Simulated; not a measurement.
Input file for the program:

Input:
```yaml
crystal:
  lattice:
    - [0.0, 2.7178839749, 2.7178839749]
    - [2.7178839749, 0.0, 2.7178839749]
    - [2.7178839749, 2.7178839749, 0.0]
  atoms:
    - { symbol: Ca, position: [0.0, 0.0, 0.0] }
kpoints:
  mp_grid: { grid: [13, 13, 13] }
basis: { xc_grid: 2 }
hamiltonian:
  xc: pbe
  dispersion: d3bj
  pseudopotentials: { paw: { folder: ./paw }, kind: paw }
scf:
  occupations: { method: gaussian, width: 0.1 }
relax:
  f_tol: 0.002
  max_steps: 60
  cell: { stress_tol: 0.004 }
output: { eigenvalues: true }
```

Output (shortened):

```
Pseudopotential: Ca, paw, valence charge 10
Functional definition: PBE
Crystal: 1 atoms, lattice volume = 40.153 Å³
Basis set: ecut = 420 eV, 749 PW (Γ), exchange–correlation on 54×54×54 points (8 copies of the dense FFT grid, shifted against one another)
Bands: 9, of which v1, the nominal top of the filled ones, is band 5 counted from 1 (4 counted from 0)
Symmetry: 48 space group operations
Space group: Fm-3m (ITA 225), of the structure as read, at distance tolerance 3.4e-5 Å
k-points: 84 of 2197
SCF iter   1: F=—  HF=-1817.098042 eV  |F-HF|=—  |Δ(HF+E_count)|=         —  Δρ=7.54e-3  dr2=2.11e-2  ethr=3.10e-3  ⟨swp⟩=5.8  Hψ=6039  notcnv=0
preconditioner: auto → none
SCF iter   2: F=—  HF=-1817.098275 eV  |F-HF|=—  |Δ(HF+E_count)|=   2.32e-4  Δρ=4.77e-3  dr2=9.31e-3  ethr=2.11e-4  ⟨swp⟩=2.0  Hψ=1663  notcnv=0
SCF iter   3: F=—  HF=-1817.100468 eV  |F-HF|=—  |Δ(HF+E_count)|=   2.19e-3  Δρ=7.23e-4  dr2=2.59e-4  ethr=9.31e-5  ⟨swp⟩=1.0  Hψ=764  notcnv=0
SCF iter   4: F=—  HF=-1817.100434 eV  |F-HF|=—  |Δ(HF+E_count)|=   3.43e-5  Δρ=9.86e-5  dr2=2.58e-6  ethr=2.59e-6  ⟨swp⟩=2.1  Hψ=1168  notcnv=0
SCF iter   5: F=—  HF=-1817.100434 eV  |F-HF|=—  |Δ(HF+E_count)|=   9.33e-8  Δρ=1.13e-5  dr2=3.26e-8  ethr=1.00e-9  ⟨swp⟩=3.6  Hψ=3999  notcnv=0
SCF iter   6: F=-1817.100434 eV  HF=-1817.100434 eV  |F-HF|=7.94e-11  |Δ(HF+E_count)|=   9.72e-9  Δρ=6.91e-7  dr2=1.74e-10  ethr=3.26e-10  ⟨swp⟩=2.0  Hψ=2586  notcnv=0
SCF 1 converged in 6 iterations: F = -1817.100434 eV  dr2 = 1.74e-10
relax step   1: F+E_penalty+E_count = -1817.10043368 eV  Δ(F+E_penalty+E_count) = +0.000e0 eV  max|allowed force component| = 0.000e0 eV/Å  Δτ_max = 0.0000 Å  P = -0.010 GPa  Ω = 40.153 Å³  (6 SCF iters, dr2 threshold 1.00e-7 eV, accepted)
Crystal: 1 atoms, lattice volume = 40.144 Å³
iter 1 solved again at ethr=6.71e-11 eV; its pass at ethr=3.10e-3 eV (dr2=6.71e-9 eV) is discarded
SCF iter   1: F=—  HF=-1817.100434 eV  |F-HF|=—  |Δ(HF+E_count)|=         —  Δρ=3.54e-6  dr2=6.28e-9  ethr=6.71e-11  ⟨swp⟩=2.1  Hψ=6153  notcnv=0
preconditioner: auto → none
SCF iter   2: F=—  HF=-1817.100434 eV  |F-HF|=—  |Δ(HF+E_count)|=   7.86e-7  Δρ=1.92e-6  dr2=1.56e-9  ethr=6.28e-11  ⟨swp⟩=1.0  Hψ=756  notcnv=0
SCF iter   3: F=-1817.100434 eV  HF=-1817.100434 eV  |F-HF|=1.82e-11  |Δ(HF+E_count)|=  4.51e-10  Δρ=2.96e-7  dr2=3.14e-11  ethr=2.36e-12  ⟨swp⟩=3.0  Hψ=2673  notcnv=0
SCF 2 converged in 3 iterations: F = -1817.100434 eV  dr2 = 3.14e-11
relax step   2: F+E_penalty+E_count = -1817.10043430 eV  Δ(F+E_penalty+E_count) = -6.174e-7 eV  max|allowed force component| = 0.000e0 eV/Å  Δτ_max = 0.0000 Å  P = -0.005 GPa  Ω = 40.144 Å³  energy of the carried Pulay correction = +1.598e-7 eV  (3 SCF iters, …
Crystal: 1 atoms, lattice volume = 40.132 Å³
iter 1 solved again at ethr=1.08e-10 eV; its pass at ethr=3.10e-3 eV (dr2=1.08e-8 eV) is discarded
SCF iter   1: F=—  HF=-1817.100434 eV  |F-HF|=—  |Δ(HF+E_count)|=         —  Δρ=4.31e-6  dr2=1.04e-8  ethr=1.08e-10  ⟨swp⟩=2.1  Hψ=6152  notcnv=0
preconditioner: auto → none
SCF iter   2: F=—  HF=-1817.100435 eV  |F-HF|=—  |Δ(HF+E_count)|=   7.81e-7  Δρ=2.30e-6  dr2=2.29e-9  ethr=1.04e-10  ⟨swp⟩=2.0  Hψ=1016  notcnv=0
SCF iter   3: F=-1817.100435 eV  HF=-1817.100435 eV  |F-HF|=1.07e-11  |Δ(HF+E_count)|=  4.61e-10  Δρ=3.73e-7  dr2=6.08e-11  ethr=1.00e-12  ⟨swp⟩=3.1  Hψ=2703  notcnv=0
SCF 3 converged in 3 iterations: F = -1817.100435 eV  dr2 = 6.08e-11
relax step   3: F+E_penalty+E_count = -1817.10043468 eV  Δ(F+E_penalty+E_count) = -3.789e-7 eV  max|allowed force component| = 0.000e0 eV/Å  Δτ_max = 0.0000 Å  P = +0.000 GPa  Ω = 40.132 Å³  energy of the carried Pulay correction = +3.490e-7 eV  (3 SCF iters, …
Crystal: 1 atoms, lattice volume = 40.132 Å³
iter 1 solved again at ethr=1.96e-8 eV; its pass at ethr=3.10e-3 eV (dr2=1.96e-6 eV) is discarded
SCF iter   1: F=—  HF=-1817.100433 eV  |F-HF|=—  |Δ(HF+E_count)|=         —  Δρ=6.80e-7  dr2=7.13e-11  ethr=1.96e-8  ⟨swp⟩=3.1  Hψ=8556  notcnv=0
preconditioner: auto → none
SCF iter   2: F=—  HF=-1817.100434 eV  |F-HF|=—  |Δ(HF+E_count)|=   9.39e-7  Δρ=3.38e-7  dr2=1.72e-11  ethr=7.13e-13 (applied; sched 1.00e-12)  ⟨swp⟩=2.7  Hψ=1254  notcnv=0
SCF iter   3: F=—  HF=-1817.100434 eV  |F-HF|=—  |Δ(HF+E_count)|=  4.32e-12  Δρ=8.06e-8  dr2=2.28e-12  ethr=1.72e-13 (applied; sched 1.00e-12)  ⟨swp⟩=2.0  Hψ=1142  notcnv=0
SCF iter   4: F=—  HF=-1817.100434 eV  |F-HF|=—  |Δ(HF+E_count)|=  9.09e-13  Δρ=3.38e-8  dr2=3.72e-13  ethr=2.28e-14 (applied; sched 1.00e-12)  ⟨swp⟩=2.4  Hψ=1186  notcnv=0
SCF iter   5: F=-1817.100434 eV  HF=-1817.100434 eV  |F-HF|=6.82e-13  |Δ(HF+E_count)|=  6.82e-13  Δρ=1.01e-8  dr2=3.61e-14  ethr=1.00e-12  ⟨swp⟩=4.0  Hψ=2066  notcnv=0
SCF 4 converged in 5 iterations: F = -1817.100434 eV  dr2 = 3.61e-14
relax step   4: F+E_penalty+E_count = -1817.10043411 eV  Δ(F+E_penalty+E_count) = +5.738e-7 eV  max|allowed force component| = 0.000e0 eV/Å  Δτ_max = 0.0000 Å  P = +0.000 GPa  Ω = 40.132 Å³  stress off target by 1.27e-5 GPa  SCF on the basis re-selected at …
basis re-selected at this cell: Δ(F+E_penalty+E_count) = +5.738e-7 eV, ΔP =  0.000 GPa vs the last step
SCF converged after 5 iterations
Stability not checked: this state was not tested for a lower state beside it, because too few of the mixer's solves of this state at the end of the SCF gave a …
Free energy (F): -1817.100434 eV
Harris-Foulkes:  -1817.100434 eV  (|F-HF|=6.82e-13)
Internal energy: -1817.092670 eV  (E = F + TS)
E sigma→0 (E₀):  -1817.096552 eV
Entropy (-TS):   -0.007764 eV (-7.764 meV/atom)
Fermi energy:    5.319617 eV
--- Per-component energies (eV) ---
  E_band       = -170.680037
  E_kinetic    = 252.100549
  E_local      = -836.075978  (includes V_loc(G=0)·N_el)
  E_nonlocal   = 90.320937
  E_hartree    = 276.212833
  E_xc         = -126.737502
  E_vxc        = -157.225161  (∫ρ·V_xc dr)
  E_paw        = -865.287169  (= ΣΔE_a)
  E_vpaw       = -72.226050  (= ΣTr[D̂ρ^β])
  E_aug_tail   = -0.000005  (compensation charges beyond the density's cutoff)
  E_ewald      = -607.385063
  E_disp       = -0.241272  (pairwise vdW)
  E_smearing   = -0.007764  (= −TS)
  E_closure    = 0.000000  (closes the sum)
  Σ components = -1817.100434   (vs F -1817.100434, Δ=0.00e0)
  [band-id]    e_kinetic+e_local+e_nonlocal+2·e_hartree+e_vxc+e_vpaw+e_augmentation_tail = -170.680043   (vs E_band -170.680037, Δ=-5.88e-6)
--- Forces (eV/Å), atoms counted from 1 ---
  atom   1  Ca     0.00000000     0.00000000     0.00000000
  max |Σ_I F_I| component: 0.0 eV/Å
--- Stress (GPa, compression-positive) ---
        0.000013       0.000000       0.000000
        0.000000       0.000013       0.000000
        0.000000       0.000000       0.000013
  P = ⅓ Tr σ = 0.0000 GPa (0.000 kbar)
--- Band table (eV; the first three rows and the last of 84) ---
  k-point 0: bands = ["-36.5997", "-17.5069", "-17.5069", "-17.5069", "1.2067", "7.7178", "7.7178", "7.7178", "8.8494"]
  k-point 1: bands = ["-36.5988", "-17.5165", "-17.5082", "-17.5082", "1.3122", "7.6021", "7.7586", "7.7586", "8.8130"]
  k-point 2: bands = ["-36.5960", "-17.5432", "-17.5118", "-17.5118", "1.6221", "7.2959", "7.8459", "7.8459", "8.7551"]
  k-point 83: bands = ["-36.5771", "-17.6220", "-17.6082", "-17.5663", "5.4110", "6.0166", "6.0595", "8.0709", "9.6936"]
--- Relaxed structure (3 steps of the walk, 3 accepted, 1 SCFs on fresh bases) ---
  F+E_penalty+E_count = -1817.10043411 eV   max|allowed force component| = 0.000e0 eV/Å   (the final SCF, on the basis selected at the relaxed cell)
  cell:  # Å, volume = 40.1321 Å³
    - [0.0, 2.7174025364705283, 2.7174025364705283]
    - [2.7174025364705283, 0.0, 2.7174025364705283]
    - [2.7174025364705283, 2.7174025364705283, 0.0]
  atoms:
    - { symbol: Ca, position: [0.0, 0.0, 0.0] }
```

Cost: about 13 core-seconds (a rough figure) on shared cores.

Symmetry was held in the PBE+D3(BJ) relaxation. The pairwise dispersion correction was not fitted to metals.

Potentials: the earlier of the program's two PAW sets.

The program is a plane-wave DFT code.
